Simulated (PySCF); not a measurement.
A molecule has these computed properties:

* **highest occupied level (PBE0/def2-TZVPD, PySCF; gas phase, geometry ωB97X-D3(BJ)/def2-SVP)**: -15.14 eV
* **mean static polarisability (PBE/def2-TZVPD, PySCF; gas phase, geometry ωB97X-D3(BJ)/def2-SVP)**: 67.5 bohr³
* **orbital gap (PBE/def2-TZVPD, PySCF; gas phase, geometry ωB97X-D3(BJ)/def2-SVP)**: 4.19 eV
* **orbital gap (M06-2X/def2-TZVPD, PySCF; gas phase, geometry PBE0-D3(BJ)/def2-SVP)**: 8.42 eV
* **mean static polarisability (PBE0/def2-TZVPD, PySCF; gas phase, geometry ωB97X-D3(BJ)/def2-SVP)**: 65.4 bohr³
* **orbital gap (PBE0/def2-TZVPD, PySCF; gas phase, geometry ωB97X-D3(BJ)/def2-SVP)**: 6.40 eV
* **mean static polarisability (M06-2X/def2-TZVPD, PySCF; gas phase, geometry PBE0-D3(BJ)/def2-SVP)**: 66.0 bohr³
* **highest occupied level (M06-2X/def2-TZVPD, PySCF; gas phase, geometry PBE0-D3(BJ)/def2-SVP)**: -16.26 eV
* **highest occupied level (PBE/def2-TZVPD, PySCF; gas phase, geometry ωB97X-D3(BJ)/def2-SVP)**: -13.83 eV

Q: Identify it.
A. H2CdSe (SMILES [SeH][CdH])
B. H2BCl (SMILES BCl)
C. Cl3Se+ (SMILES Cl[Se+](Cl)Cl)
D. H2Se+ (SMILES [SeH2+], multiplicity 2)

A: C, Cl3Se+ (SMILES Cl[Se+](Cl)Cl). The others differ: H2Se+ (SMILES [SeH2+], multiplicity 2) has mean static polarisability 20.4 bohr³ (PBE/def2-TZVPD, PySCF; gas phase, geometry B3LYP-D3(BJ)/def2-TZVPD) and mean static polarisability 20.2 bohr³ (M06-2X/def2-TZVPD, PySCF; gas phase, geometry B3LYP-D3(BJ)/def2-TZVPD); H2BCl (SMILES BCl) has mean static polarisability 29.5 bohr³ (M06-2X/def2-TZVPD, PySCF; gas phase, geometry B3LYP-D3(BJ)/def2-TZVP) and highest occupied level -9.99 eV (M06-2X/def2-TZVPD, PySCF; gas phase, geometry B3LYP-D3(BJ)/def2-TZVP); H2CdSe (SMILES [SeH][CdH]) has highest occupied level -5.71 eV (PBE/def2-TZVPD, PySCF; gas phase, geometry B3LYP-D3(BJ)/def2-TZVP) and highest occupied level -7.84 eV (M06-2X/def2-TZVPD, PySCF; gas phase, geometry B3LYP-D3(BJ)/def2-TZVP).
